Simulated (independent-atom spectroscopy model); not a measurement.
**Neutron scattering length density of NdAsRuO**

Material: NdAsRuO, density 7.847 g/cm³ (from a DFT-relaxed cell). Calculated from tabulated bound coherent scattering lengths (real part) and cross sections, with absorption scaled as 1/v; nuclear scattering only.

Wavelength 4.75 Å.

```
Scattering length density                                : 3.81 × 10⁻⁶ Å⁻²
Critical q                                               : 0.0138 Å⁻¹
Absorption coefficient                                   : 2.14 cm⁻¹
Incoherent coefficient                                   : 0.136 cm⁻¹
N × coherent cross section (no crystal structure)        : 0.328 cm⁻¹
1/e length, absorption and incoherent                    : 4.40 mm
X-ray scattering length density at Cu Kα (rₑNΣf₁, Henke) : 55.8 × 10⁻⁶ Å⁻²
```
